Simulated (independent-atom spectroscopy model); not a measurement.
## Cs₃Sc₂Br₉: electron backscattering and penetration

Material: Cs₃Sc₂Br₉, density 3.963 g/cm³ (from a DFT-relaxed cell). Simulated by single-scattering Monte Carlo in a thick homogeneous target (6000 tracks per energy, so values carry statistical noise): Dirac partial-wave elastic cross sections of free atoms and continuous slowing down by the Joy-Luo formula, without straggling or secondary electrons. Tracks are followed down to 3 % of the beam energy or 100 eV, whichever is larger.

Beam tilt 45° from the normal.

```tsv
beam (keV)	backscatter coefficient	mean exit energy / beam energy	depth holding 99 % of tracks (nm)	median deposition depth (nm)	radius holding 90 % of exits (nm)
2	0.43	0.71	67	17	38
10	0.46	0.76	730	200	420
20	0.47	0.77	2300	630	1300
```

Run: 0.95 s of CPU time on 1 thread of Intel(R) Xeon(R) Processor @ 2.60GHz (shared host), peak memory 0.87 GiB.
